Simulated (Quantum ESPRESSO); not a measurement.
```
CELL_PARAMETERS angstrom
      4.59872     0.00000     0.00000
      0.00000     4.59872     0.00000
      0.00000     0.00000     6.39065
ATOMIC_POSITIONS crystal
  Mg 0.50000 0.50000 0.50000
  Cd 0.00000 0.00000 0.00000
  Te 0.00000 0.50000 0.25362
  Te 0.50000 0.00000 0.74638
```

Cell and atoms were relaxed with PBEsol from Materials Project entry mp-1222011, within its symmetry.

Task: What does PBE (pw.x of Quantum ESPRESSO, ONCV potentials, no spin-orbit coupling) give for the electronic structure near the Fermi level?

Result: The PBE gap is direct, 1.53 eV at Γ. Without spin-orbit coupling, band edges of such heavy elements can be off by tenths of an eV.

The structure is a Materials Project entry; no match was found in the copy of COD used, and its stability was not checked.
